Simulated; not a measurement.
Rb2NiF4:
```
CELL_PARAMETERS angstrom
      2.88170    -6.84627     0.00000
      2.88170     6.84627     0.00000
      0.00000     0.00000     5.76340
ATOMIC_POSITIONS crystal
  Rb 0.64647 0.35353 0.00000
  Rb 0.35353 0.64647 0.00000
  Ni 0.00000 0.00000 0.00000
  F  0.75000 0.75000 0.75000
  F  0.25000 0.25000 0.75000
  F  0.85428 0.14572 0.00000
  F  0.14572 0.85428 0.00000
  Rb 0.14647 0.85353 0.50000
  Rb 0.85353 0.14647 0.50000
  Ni 0.50000 0.50000 0.50000
  F  0.25000 0.25000 0.25000
  F  0.75000 0.75000 0.25000
  F  0.35428 0.64572 0.50000
  F  0.64572 0.35428 0.50000
```
The run is spin-polarised; directions of the spins, atom by atom: 0 0 ↑ 0 0 0 0 0 0 ↓ 0 0 0 0.

Relaxed with r²SCAN.

Which orbitals make up the states near the band edges at the r²SCAN level (PAW)?

Top 1 eV of the valence band: Ni 3d 80 %, F 2p 19 %. Bottom 1 eV of the conduction band: Ni 3d 85 %, F 2p 12 %. Projections are on Löwdin-orthogonalised atomic valence shells; empty p or d shells of many metals are not among them.

Tabulate the density of states.

States/eV per cell of 14 atoms, in 0.25 eV bins, energy from the valence-band maximum.

```csv
E (eV),total,F 2p,Ni 3d,Rb 5s
-7.85,0.00,0.00,0.00,0.00
-7.60,0.00,0.00,0.00,0.00
-7.35,0.00,0.00,0.00,0.00
-7.10,0.00,0.00,0.00,0.00
-6.85,0.00,0.00,0.00,0.00
-6.60,0.00,0.00,0.00,0.00
-6.35,0.02,0.01,0.00,0.00
-6.10,2.19,1.72,0.12,0.00
-5.85,5.10,3.83,0.66,0.00
-5.60,3.29,2.59,0.34,0.00
-5.35,5.27,3.75,1.26,0.00
-5.10,2.79,2.15,0.53,0.00
-4.85,6.76,5.28,1.17,0.01
-4.60,14.59,11.55,2.52,0.03
-4.35,5.89,4.75,0.80,0.10
-4.10,15.25,12.68,1.72,0.22
-3.85,19.07,15.95,2.09,0.08
-3.60,11.39,9.80,1.12,0.03
-3.35,17.20,15.45,1.14,0.12
-3.10,14.58,13.40,0.80,0.09
-2.85,27.25,26.11,0.38,0.22
-2.60,31.05,29.94,0.33,0.05
-2.35,10.32,10.10,0.04,0.03
-2.10,0.00,0.00,0.00,0.00
-1.85,0.00,0.00,0.00,0.00
-1.60,0.00,0.00,0.00,0.00
-1.35,1.27,0.25,0.98,0.00
-1.10,13.73,3.14,10.40,0.01
-0.85,16.99,3.25,13.64,0.03
-0.60,8.00,3.29,4.49,0.02
-0.35,0.00,0.00,0.00,0.00
-0.10,24.00,2.89,21.01,0.03
0.15,0.00,0.00,0.00,0.00
0.40,0.00,0.00,0.00,0.00
0.65,0.00,0.00,0.00,0.00
0.90,0.00,0.00,0.00,0.00
1.15,0.00,0.00,0.00,0.00
1.40,0.00,0.00,0.00,0.00
1.65,0.00,0.00,0.00,0.00
1.90,0.00,0.00,0.00,0.00
2.15,0.00,0.00,0.00,0.00
2.40,0.00,0.00,0.00,0.00
2.65,0.00,0.00,0.00,0.00
2.90,0.00,0.00,0.00,0.00
3.15,0.00,0.00,0.00,0.00
3.40,6.48,0.67,5.61,0.00
3.65,9.52,1.23,8.02,0.03
3.90,0.00,0.00,0.00,0.00
4.15,0.00,0.00,0.00,0.00
4.40,0.00,0.00,0.00,0.00
4.65,0.00,0.00,0.00,0.00
4.90,0.14,0.00,0.00,0.09
5.15,0.35,0.01,0.00,0.23
5.40,0.52,0.02,0.00,0.35
5.65,0.71,0.03,0.00,0.48
5.90,0.98,0.05,0.00,0.67
6.15,1.23,0.07,0.00,0.87
6.40,1.49,0.08,0.00,1.06
6.65,1.64,0.09,0.00,1.12
6.90,3.07,0.13,0.01,1.63
7.15,9.22,0.24,0.01,3.30
7.40,13.91,0.25,0.02,3.00
7.65,1.28,0.08,0.01,0.31
7.90,2.28,0.18,0.01,0.43
8.15,4.67,0.39,0.02,0.56
```

Space group I4/mmm. The first step of the workflow began from a Materials Project structure, measured or hypothetical; the Crystallography Open Database copy checked does not list it. Whether it is the stable phase at ambient conditions was not checked. Symmetry was held in the r²SCAN relaxation, as lowered by the spin order; its stability against distortions is not shown here. The final state is antiferromagnetic, chosen from 5 collinear starts compared on coarse meshes (ties went to the first, and starts can fall back to one state), not a proven ground state. Other orbital occupations within this spin state were not tried. No Hubbard U is applied. Scalar-relativistic: spin–orbit coupling is off unless named, which matters more the heavier the elements.

Potentials: the later of the program's two PAW sets.
